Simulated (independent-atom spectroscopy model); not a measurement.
## X-ray reflectivity of GaP / Si

Model calculation of the specular X-ray reflectivity by Parratt recursion with Névot-Croce roughness and Henke factors; no beam divergence or background; θ is the grazing angle of incidence, not 2θ. Photon energy 8047.8 eV; layers from the top.

```
layer  density (g/cm³)  thickness (nm)  roughness of its top (nm)
  GaP             3.57            6.54                        0.3
   Si             2.33       substrate                       0.88
```

| θ (°) | log₁₀ R |
| --- | --- |
| 0.1 | -0.01 |
| 0.15 | -0.02 |
| 0.2 | -0.04 |
| 0.25 | -0.56 |
| 0.3 | -0.96 |
| 0.35 | -1.26 |
| 0.4 | -1.54 |
| 0.45 | -1.81 |
| 0.5 | -2.09 |
| 0.55 | -2.36 |
| 0.6 | -2.64 |
| 0.65 | -2.89 |
| 0.7 | -3.09 |
| 0.75 | -3.21 |
| 0.8 | -3.28 |
| 0.85 | -3.32 |
| 0.9 | -3.36 |
| 0.95 | -3.42 |
| 1 | -3.49 |
| 1.05 | -3.59 |
| 1.1 | -3.70 |
| 1.15 | -3.82 |
| 1.2 | -3.94 |
| 1.25 | -4.07 |
| 1.3 | -4.17 |
| 1.35 | -4.26 |
| 1.4 | -4.33 |
| 1.45 | -4.39 |
| 1.5 | -4.43 |
| 1.55 | -4.48 |
| 1.6 | -4.53 |
| 1.65 | -4.59 |
| 1.7 | -4.66 |
| 1.75 | -4.73 |
| 1.8 | -4.80 |
| 1.85 | -4.87 |
| 1.9 | -4.94 |
| 1.95 | -5.01 |
| 2 | -5.07 |
| 2.05 | -5.13 |
| 2.1 | -5.19 |
| 2.15 | -5.24 |
| 2.2 | -5.29 |
| 2.25 | -5.35 |
| 2.3 | -5.40 |
| 2.35 | -5.46 |
| 2.4 | -5.51 |
| 2.45 | -5.57 |
| 2.5 | -5.63 |
| 2.55 | -5.68 |

The reflectivity stays below one half from 0.25° on. Away from its ends the grid shows no minima deeper than 0.02 in log₁₀ R, and log₁₀ R is -5.7 at 2.55°.
